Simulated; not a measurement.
## LaGa6, settings compared

Run with:

```bash
dft run input.yaml --threads 1 --pin off --max-ram 2560MiB --backend cpu --events-out ev --progress --plain --runs-dir out
```

Input:

```yaml
crystal:
  lattice:
    - [5.286997, 0.0, 0.0]
    - [0.0, 5.286997, 0.0]
    - [0.0, 0.0, 5.286997]
  atoms:
    - { symbol: La, position: [0.0, 0.0, 0.0] }
    - { symbol: Ga, position: [0.19853, 0.5, 0.5] }
    - { symbol: Ga, position: [0.5, 0.19853, 0.5] }
    - { symbol: Ga, position: [0.80147, 0.5, 0.5] }
    - { symbol: Ga, position: [0.5, 0.80147, 0.5] }
    - { symbol: Ga, position: [0.5, 0.5, 0.19853] }
    - { symbol: Ga, position: [0.5, 0.5, 0.80147] }
  symmetry: { tolerance: 0.0003 }
kpoints:
  mp_grid: { grid: [4, 4, 4], shift: [0, 0, 0] }
magnetization:
  spin_polarized: false
scf:
  occupations: { method: fermi_dirac }
hamiltonian:
  pseudopotentials: { kind: paw }
  xc: r2scan
basis:
  ecutwfc: 500
output:
  forces: true
  stress: true
  eigenvalues: true
```

Origin of the cell: a known structure type with other elements, at an estimated volume, so it need not be a known compound.

The smearing width isn't typed, so it takes its default of 0.1 eV.

Output of this run (shortened):

```
Pseudopotentials: kind: paw
Pseudopotential: La, paw, valence charge 11, recommended cutoff 500 eV (meta_gga), La.paw
Pseudopotential: Ga, paw, valence charge 13, recommended cutoff 500 eV (meta_gga), Ga.paw
Functional definition: r2SCAN
  exchange = r2scan_x(k0 = k0, k1 = k1, a1 = a1)
  correlation = r2scan_c
Crystal: 7 atoms, lattice volume = 147.784 Å³
Basis set: ecut = 500 eV, 3743 PW (Γ), exchange–correlation on 160×160×160 points (64 copies of the dense FFT grid, shifted against one another)
Bands: 54, of which v1, the nominal top of the filled ones, is band 45 counted from 1 (44 counted from 0)
Symmetry: 48 space group operations
Space group: Pm-3m (ITA 221), of the structure as read, at distance tolerance 1.6e-3 Å
[… 7 lines left out …]
Initial density: superposition of atomic densities (neutral atoms: chi_scale 0, normalization atom), corrected by the library's trained network
Functional: x = r2scan, c = r2scan; τ floored in thin density (d = 2e-4 eV/Å³)
SCF iter   1: F=—  HF=-29001.679355 eV  Δρ=1.46e-2  dr2=8.13e-1  dr2_τ=7.12e-2
SCF iter   2: F=—  HF=-29001.606780 eV  Δρ=4.80e-3  dr2=1.68e-1  dr2_τ=3.53e-3
SCF iter   3: F=—  HF=-29001.580150 eV  Δρ=4.60e-3  dr2=3.32e-2  dr2_τ=5.87e-4
SCF iter   4: F=—  HF=-29001.577152 eV  Δρ=2.57e-3  dr2=2.36e-2  dr2_τ=5.85e-4
SCF iter   5: F=—  HF=-29001.573980 eV  Δρ=6.29e-4  dr2=1.04e-3  dr2_τ=1.05e-5
SCF iter   6: F=—  HF=-29001.574122 eV  Δρ=1.62e-4  dr2=4.72e-5  dr2_τ=3.71e-7
SCF iter   7: F=—  HF=-29001.574123 eV  Δρ=6.74e-5  dr2=9.70e-6  dr2_τ=7.02e-8
SCF iter   8: F=—  HF=-29001.574123 eV  Δρ=1.70e-5  dr2=5.11e-7  dr2_τ=1.79e-8
SCF iter   9: F=-29001.574123 eV  HF=-29001.574123 eV  Δρ=4.68e-6  dr2=4.25e-8  dr2_τ=2.40e-9
SCF 1 converged in 9 iterations: F = -29001.574123 eV  dr2 = 4.25e-8
SCF converged after 9 iterations
Free energy (F): -29001.574123 eV
Harris-Foulkes:  -29001.574123 eV  (|F-HF|=9.54e-9)
Internal energy: -29001.491872 eV  (E = F + TS)
E sigma→0 (E₀):  -29001.532997 eV
Entropy (-TS):   -0.082251 eV (-11.750 meV/atom)
Fermi energy:    10.683321 eV
--- Per-component energies (eV) ---
  E_band       = -318.107146
  E_kinetic    = 905.733043
  E_local      = -15238.392334  (includes V_loc(G=0)·N_el)
  E_nonlocal   = 2637.880380
  E_hartree    = 7222.182230
  E_xc         = -523.802143
  E_vxc        = -543.281380  (∫ρ·V_xc dr)
  E_paw        = -17428.958780  (= ΣΔE_a)
  E_vpaw       = -2554.025908  (= ΣTr[D̂ρ^β])
  E_aug_tail   = -0.000258  (compensation charges beyond the density's cutoff)
  E_vtau       = 29.611252  (kinetic-family band-sum trace: ∫τ·v_τ [+ j·A + Jᵃ·Aᵃ] dr)
  E_ewald      = -6572.284103
  E_core_change = -3.849907  (= ΣΔE_core)
  E_smearing   = -0.082251  (= −TS)
  Σ components = -29001.574123   (vs F -29001.574123, Δ=0.00e0)
--- Forces (eV/Å), atoms counted from 1 ---
  atom   1  La    -0.000000     0.000000    -0.000000
  atom   2  Ga    -3.009447     0.000000     0.000000
  atom   3  Ga    -0.000000    -3.009447     0.000000
  atom   4  Ga     3.009447    -0.000000     0.000000
  atom   5  Ga     0.000000     3.009447     0.000000
  atom   6  Ga     0.000000     0.000000    -3.009447
  atom   7  Ga     0.000000    -0.000000     3.009447
  max |Σ_I F_I| component: 1.33e-15 eV/Å
--- Stress (GPa, compression-positive) ---
       27.477182      -0.000000       0.000000
       -0.000000      27.477182       0.000000
        0.000000       0.000000      27.477182
  P = ⅓ Tr σ = 27.4772 GPa (274.772 kbar)
```

The same input was run again with these changes:

1. `scf.algorithm` default → density_mixing; `kpoints.mp_grid.grid` [4, 4, 4] → [3, 3, 3]
2. `scf.n_extra_bands` default → 8; `kpoints.mp_grid.shift` [0, 0, 0] → [0.5, 0.5, 0.5]; `scf.occupations.method` fermi_dirac → tetrahedron
3. `hamiltonian.dispersion` default → d4; `basis.xc_grid` default → 3
4. `scf.mixing.preconditioner` default → resta

```csv
run,end,SCF iterations,P (GPa),max force component (eV/Å),moment (μB),ΔE(σ→0) (meV/atom)
base,converged,9,27.48,3.009,–,0
1,converged,10,27.67,2.807,–,-18.48
2,converged,10,27.46,2.969,–,-23.85
3,converged,9,26.46,3.011,–,–
4,converged,12,27.48,3.009,–,0.00
```

Energies are compared only where functional, datasets, charge and starting cell are the same.

Not properties of the system: run 1 (too coarse or loose: `kpoints.mp_grid.grid` = [3, 3, 3]).

Caveats of the base run: no moments, though an odd count or open d shells may carry them; no spin-orbit coupling, though heavy elements are present; the given cell is far from equilibrium, with atoms too close or a volume far off.

Run 1: the k mesh is coarse if the cell is a metal.
Run 2: forces and stress under tetrahedra may miss the slope of the energy.

The base run ran for 16 s on 1 thread of AMD EPYC 7R43 64-Core Processor (Zen 3), with other jobs on the host, peak memory 0.77 GiB, from the program's own first density.
